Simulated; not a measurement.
Pb3S: balancing the decomposition

Computed with DFT PBE, scalar-relativistic, plane waves, PAW. All cells share a 420 eV cutoff and Γ-centred k meshes spaced at most about 0.3 Å⁻¹ (about 0.25 or finer for metals, 2π included). No spin polarisation.

Formation energies are uncorrected and refer to the elements' standard structures at the same level.

All energies are static (0 K, no zero-point motion). These runs have no spin–orbit coupling, which can matter for Pb. The reference form of S is held partly by dispersion forces, which this level lacks.

A trial structure of Pb3S (reached from: SmPb3 type (Pm-3m); relaxed: space group Pm-3m (No. 221), a = 4.844 Å) has a formation energy of 0.050 eV/atom. At its composition the lowest mixture among the elements and 2 reference phases computed alike (others may be missing) consists of these:

```json
{"phase": "Pb (solid)", "source": "element", "ΔE_f (eV/atom)": "-0.007"}
{"phase": "PbS (Fm-3m)", "source": "COD", "ΔE_f (eV/atom)": "-0.550"}
```

The lowest database cell of Pb (-0.007) lies slightly below the reference, hence the non-zero entry.

Task: Write the balanced decomposition and find its energy per atom, per formula unit and per mole of formula units.

Result: Balancing Pb and S gives Pb3S → 2 Pb + PbS. The left side holds 4 atoms, and the products take 2/4 (Pb) and 2/4 (PbS) of them. The mixture therefore lies at 2/4 × (-0.007) + 2/4 × (-0.550) = -0.279 eV/atom. The reaction energy is -0.279 − (0.050) = -0.329 eV/atom. Times 4 atoms that is -1.316 eV per Pb3S, and times 96.485 it is -127 kJ per mole of Pb3S. Decomposition is downhill, so the trial structure is unstable against this mixture.
